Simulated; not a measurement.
Property card for Be$_{4}$H

Be$_{4}$H:
```yaml
crystal:
  lattice:
    - [2.18197, 0.00000, 0.00000]
    - [-1.09099, 1.88964, 0.00000]
    - [0.00000, 0.00000, 8.38567]
  atoms:
    - { symbol: Be, position: [0.33333, 0.66667, 0.67270] }
    - { symbol: Be, position: [0.66667, 0.33333, 0.89266] }
    - { symbol: Be, position: [0.33333, 0.66667, 0.10734] }
    - { symbol: Be, position: [0.66667, 0.33333, 0.32730] }
    - { symbol: H, position: [0.00000, 0.00000, 0.50000] }
```

Space group P-3m1 (No. 164); conventional cell a = 2.1820 Å, b = 2.1820 Å, c = 8.3857 Å, α = 90.00°, β = 90.00°, γ = 120.00°.

Method: plane-wave PAW LDA. Geometry: relaxed at this level of theory. Other levels are named where they apply.

### Cell and energy

```
Item                                                         Result
-----------------------------------------------------  ------------
Volume per atom                                             6.92 Å³
Density                                                  1.78 g/cm³
Formation energy from the elements (no fitted shifts)  221 meV/atom
```

### Electronic structure

```
Item                                                                         Value
------------------------------------  --------------------------------------------
Electronic character                                             metallic (no gap)
Density of states at the Fermi level  0.27 states/eV per atom (mean over ±0.08 eV)
```

### Mechanics

```
Property                                Value
----------------------------------  ---------
Bulk modulus (Birch–Murnaghan fit)  1200 kbar
Pressure derivative B′                    3.3
```

### Phonons

```
Property                                                  Value
-----------------------------  --------------------------------
Highest zone-centre frequency                          76.6 meV
Zone-centre stability          unstable, softest mode 711i cm⁻¹
```

The start of the workflow was typed in or built on a structure type; neither database checked (COD, Materials Project) lists it. Its standing as an ambient phase is unchecked. The LDA relaxation kept the symmetry of its start. Its formation energy is positive at this level, so the cell may be metastable or incomplete. A crystal of weakly bound units computed without a dispersion correction: the cell and the soft elastic constants depend strongly on that. As this level gives no gap, phonon frequencies hold no LO–TO term and depend on the k-mesh and smearing (Fermi–Dirac, 0.1 eV here). On the denser mesh and wider smearing of the elastic run this cell carries a stress of 0.5 GPa. The references are the lowest solids computed at this level, not always the standard phases (solids in place of the gases).

Potentials: the earlier of the program's two PAW sets. The files were generated under PBE; for other functionals the program regenerates the frozen cores, and for LDA and PBEsol the local potential too.
